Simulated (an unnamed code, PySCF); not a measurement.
# Predicting G0W0@PBE gap from PBE gap

The table holds PBE gap and G0W0@PBE gap of 10 crystals, one entry left out.

Levels of theory (unnamed code, a plane-wave PAW program and PySCF): the PBE gap: PBE, on the measured cell; the G0W0@PBE gap: G0W0@PBE, on the measured cell. Values from PySCF stand in the rows of 3C-SiC, Si, BP.

Of the phases: diamond is metastable against graphite at zero pressure. Over 15 meV/atom above the lowest phase of their formula at hand: AlN (24 meV/atom, r²SCAN), cubic BN (60 meV/atom, r²SCAN). Spin–orbit coupling is left out unless named; in separate runs it moves the gap by BAs −0.07 eV (r²SCAN); it moves the gap of SrCl2 by under 0.05 eV.

```
crystal            PBE gap (eV)  G0W0@PBE gap (eV)
-----------------  ------------  -----------------
SrCl2 (fluorite)           5.35               7.71
CaO (rock salt)            3.66               6.12
3C-SiC                     1.34               2.41
Si (diamond type)          0.57               1.16
BP (zinc blende)           1.21                [?]
MgS (rock salt)            2.79               4.38
diamond                    4.14               5.60
BAs (zinc blende)          1.18               1.95
AlN (zinc blende)          3.32               5.02
cubic BN                   4.47               6.41
```

Use the 9 complete rows to fit a straight line of G0W0@PBE gap on PBE gap, then estimate G0W0@PBE gap for BP.

Means: x̄ = 2.98, ȳ = 4.529. Sums of products about the means: Sxx = 21.53, Sxy = 29.1. Slope k = 29.1/21.53 = 1.35; intercept c = 4.529 − (1.35) × 2.98 = 0.506; r² = 0.98. For BP, x = 1.21, so y = 0.506 + (1.35) × 1.21 = 2.139, or 2.14 eV.

Check against the run. The calculation gives 2.03 eV, 5 % below the estimate. The fitted rows scatter by 0.33 eV (standard error of the fit), so this miss is within the scatter; the row farthest from the line is CaO. The usual reason for the trend: both levels see the same bonding; the dearer one adds an opening that grows slowly with the gap. The line is a summary of these rows, no law.

Where several phases of a formula are at hand, those over 0.1 eV/atom above the lowest were not drawn (by r²SCAN where it compared them, else by the largest value; a layered or molecular lowest phase counts only with a dispersion term); other phases could lie lower still. Crystals of Pb, Bi, Tl or Hg, those whose gap spin–orbit coupling moves by over 0.3 eV, and those of Te, I or Sb with no such test at hand were not drawn. The rows are a sample with a lean to familiar crystals, kept because the fitted rows follow a line with r² over 0.75 in the expected sense, which many samples do not; the withheld row is never an end of the range. Limits of the draw: first gap over 0.2 eV; no magnets, V to Ni, Ru, Rh, Os or Ir; no unfamiliar magnets, and cubic perovskites only if shown or known to be stable. As a rule kept out of such tables: 4f compounds, open-shell compounds run without a Hubbard term, cells found unstable in the tests at hand, cells close to a higher symmetry, and runs set to a pressure or over 12 % in volume from the crystal's fullest run.
